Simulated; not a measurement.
Consider the following.

NbC (rock salt) is sheared across one {100} plane: the third cell vector gains the shift, so faults repeat every 6.7 Å. The cut lies between planes 2.24 Å apart; the cell height is held.

```xyz
6
Lattice="3.1715 0.0000 0.0000 0.0000 3.1715 0.0000 1.5857 1.5857 6.7277" Properties=species:S:1:pos:R:3 pbc="T T T"
Nb     1.3215     1.3215     5.6064
Nb     1.3215     1.3215     1.1213
Nb     2.9072     2.9072     3.3639
C      2.9072     2.9072     5.6064
C      2.9072     2.9072     1.1213
C      1.3215     1.3215     3.3639
```

In-plane vectors a = (3.171, 0.000) Å, b = (0.000, 3.171) Å, area 10.06 Å². The shift is s times the vector a (length 3.171 Å), so s = 1 restores the start. The shift is rigid: no atom relaxes. γ = [E(shift) − E(0)] / area.

The numbers are results of PBE (plane waves to 420 eV, PAW, scalar-relativistic), not measurements. k mesh 13×13×13 (Γ-centred), Fermi-Dirac smearing 0.05 eV. Energies are extrapolated to zero smearing. With partly filled bands, the k mesh leaves noise in γ, roughly 0.02 J/m² as judged from a few cases. Faults lie only 6.7 Å apart, and holding the cell height and the atoms raises γ above its relaxed value. NbC is run without spin polarisation. NbC was relaxed with its symmetry unable to fall. γ is measured from zero shift.

The scan covers s from 0.000 to 0.917 in 12 points.

Question: Does γ have a local minimum between the ends of the line, and at which s?

Answer: No computed point is one.

Question: At which s is γ highest?

Answer: s = 0.500.

Question: What is the highest γ among twelve even steps of s?

Answer: 3.56 J/m².

(The slope of γ gives the shear force per area between the displaced halves; near zero shift its curvature is an elastic stiffness.)
